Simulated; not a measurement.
Os: collinear spin orders tried at one geometry (relaxed with r²SCAN+D4), each a single point on a coarse k-mesh and not all checked for lower states; arrows give the direction of each atom's spin.

A (↑):
```yaml
crystal:
  lattice:
    - [2.54266, 0.00000, 0.00000]
    - [-1.27133, 2.20201, 0.00000]
    - [0.00000, 0.00000, 26.00000]
  atoms:
    - { symbol: Os, position: [0.00000, 0.00000, 0.50000] }
```

B (↑ ↓):
```yaml
crystal:
  lattice:
    - [2.54266, 0.00000, 0.00000]
    - [0.00000, 4.40402, 0.00000]
    - [0.00000, 0.00000, 26.00000]
  atoms:
    - { symbol: Os, position: [0.00000, 0.00000, 0.50000] }
    - { symbol: Os, position: [0.50000, 0.50000, 0.50000] }
```

**Question.** Put the candidates in order of energy, lowest first, for DFT-r²SCAN+D4 with PAW potentials.

**Answer.** A (0 meV/atom), B (84 meV/atom)

Space group P6/mmm (flat triangular-type). The layer was typed in or built on a layer type; whether it exists free-standing was not checked. It is flat by the symmetry kept. The r²SCAN+D4 relaxation kept the symmetry of its start; its stability against distortions is not shown here. The runs shown start from the spins given; the last run of the workflow is ferromagnetic, chosen from 2 collinear starts compared on coarse meshes (ties went to the first, and starts can fall back to one state), not a proven ground state. The pairwise dispersion correction was not fitted to metals. Spin–orbit coupling is left out wherever it is not named.

Potentials: the later of the program's two PAW sets.
